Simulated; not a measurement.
SiNF:
```
CELL_PARAMETERS angstrom
      2.88723     0.00000     0.00000
     -1.44361     2.50041     0.00000
      0.00000     0.00000     4.57100
ATOMIC_POSITIONS crystal
  Si 0.00000 0.00000 0.36527
  N  0.66667 0.33333 0.27133
  F  0.00000 0.00000 0.71506
```

Tensor components refer to the Cartesian frame of this cell.

**Question.** Give the proper piezoelectric stress tensor with relaxed ions from DFT-LDA with PAW potentials.

**Answer.** In C/m², rows x, y, z, Voigt columns; mesh uncertainty up to 0.00.
```
 0.00   0.00   0.00   0.00   0.11  -0.11
-0.11   0.11   0.00   0.11   0.00   0.00
-0.29  -0.29   0.71   0.00   0.00   0.00
```

The elastic tensor of the same run (GPa):

```
 387   128  17.6   0.3   0.0   0.0
 128   387  17.6  -0.3   0.0   0.0
17.6  17.6  43.6   0.0   0.0   0.0
 0.3  -0.3   0.0  11.3   0.0   0.0
 0.0   0.0   0.0   0.0  11.3   0.3
 0.0   0.0   0.0   0.0   0.3   130
```

**Question.** Convert to strain constants d = e·S.

**Answer.** In pC/N:
```
 0.0   0.0   0.0   0.0   9.8  -0.9
-0.4   0.4   0.0   9.8   0.0   0.0
-1.2  -1.2  17.3   0.0   0.0   0.0
```

Space group P3m1. The start of the workflow was typed in or built on a structure type; neither database checked (COD, Materials Project) lists it. Its standing as an ambient phase is unchecked. The cell was relaxed with LDA under the symmetry of its start; whether a distortion lowers the energy is not shown. The volume moved by -28 % from the start of the relaxation. A crystal of weakly bound layers computed without a dispersion correction: the cell and the soft elastic constants depend strongly on that. Signs of piezoelectric constants follow the polarity of the cell as given.

Potentials: the earlier of the program's two PAW sets. The files were generated under PBE; for other functionals the program regenerates the frozen cores, and for LDA and PBEsol the local potential too.
